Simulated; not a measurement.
LaGe₂Ru₂:
Space group I4/mmm (No. 139); a = b = 4.309 Å, c = 10.140 Å, α = β = γ = 90.00°

```
atom  site  symmetry       x       y       z
----  ----  --------  ------  ------  ------
La      2a     4/mmm  0.0000  0.0000  0.0000
Ge      4e       4mm  0.0000  0.0000  0.3625
Ru      4d      -4m2  0.0000  0.5000  0.2500
```
(The calculation used a cell of 5 atoms; values per cell refer to that cell.)

Relaxed with DFT-r²SCAN with PAW potentials. Indices refer to the conventional cell of I4/mmm, a = 4.309 Å, b = 4.309 Å, c = 10.140 Å, α = 90.00°, β = 90.00°, γ = 90.00°.

### Question
Simulate the powder diffraction pattern (Cu Kα, λ = 1.54184 Å; lines above 1 %) up to 2θ = 90°.

### Answer
Simulated powder pattern, Cu Kα, λ = 1.54184 Å (kinematic, ideal powder, no thermal factors, no anomalous dispersion; the 30 strongest lines at most, above 1 %, up to 2θ = 90°):

```
2θ (°)  d (Å)  I/Imax (%)    hkl
------  -----  ----------  -----
17.49   5.070          13  (002)
22.42   3.966         3.6  (101)
29.31   3.047         4.4  (110)
33.70   2.659          72  (103)
34.34   2.611         100  (112)
35.41   2.535         8.9  (004)
41.94   2.154          68  (200)
45.76   1.983         4.0  (202)
46.61   1.949          19  (114)
49.69   1.835          13  (105)
54.84   1.674          35  (213)
56.02   1.642         8.9  (204)
60.80   1.523          22  (220)
62.88   1.478          27  (116)
63.80   1.459         1.4  (222)
66.99   1.397          10  (215)
71.35   1.322         7.9  (303)
71.73   1.316          22  (312)
72.37   1.306         4.2  (224)
74.92   1.268         5.3  (008)
79.93   1.200         7.3  (314)
82.25   1.172         2.9  (305)
86.35   1.127         9.7  (323)
89.77   1.092          14  (208)
```

The first step of the workflow began from a Materials Project structure, measured or hypothetical; the Crystallography Open Database copy checked does not list it. Its standing as an ambient phase is unchecked. The cell was relaxed with r²SCAN under the symmetry of its start; its stability against distortions is not shown here. No spin polarisation was allowed. Spin–orbit coupling is left out wherever it is not named.

Potentials: the earlier of the program's two PAW sets.
